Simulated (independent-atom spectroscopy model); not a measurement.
**GdSi₂Ni₂: photoelectron survey**

Material: GdSi₂Ni₂, density 7.318 g/cm³ (from a DFT-relaxed cell). Simulated without chemical shifts from Dirac-Slater cross sections, dipole angular factors and TPP-2M paths; analyser transmission is flat. The TPP-2M gap parameter is set to 0, which shortens the paths if the solid is an insulator. At this photon energy non-dipole terms are ignored and TPP-2M is extrapolated. Listed are full shells bound by more than 14 eV, with kinetic energy above 150 eV and area above 1 % of the strongest (a doublet is listed only if both partners pass the cuts on binding and kinetic energy, and then whole if its stronger partner passes 1 %); Auger lines and the 2s levels of N, O and F are left out, and shallow levels are bands in real solids.

Conditions: photon energy 5414.7 eV, 54.7° between source and analyser.

```csv
binding energy (eV),assignment,relative intensity
20.0,Gd 5p,6.3
36.0,Gd 5s,2.6
66.2,Ni 3p3/2,7.2
68.0,Ni 3p1/2,3.9
99.2,Si 2p3/2,1.1
99.8,Si 2p1/2,0.59
110.8,Ni 3s,11.1
142.6,Gd 4d,29.9
149.7,Si 2s,7.0
271.0,Gd 4p3/2,27.2
286.0,Gd 4p1/2,15.1
378.6,Gd 4s,14.0
852.7,Ni 2p3/2,51.0
870.0,Ni 2p1/2,27.2
1008.6,Ni 2s,65.4
1189.6,Gd 3d5/2,80.2
1221.9,Gd 3d3/2,58.1
1544.0,Gd 3p3/2,100.0
1688.0,Gd 3p1/2,53.0
1839.0,Si 1s,83.9
1881.0,Gd 3s,41.0
```
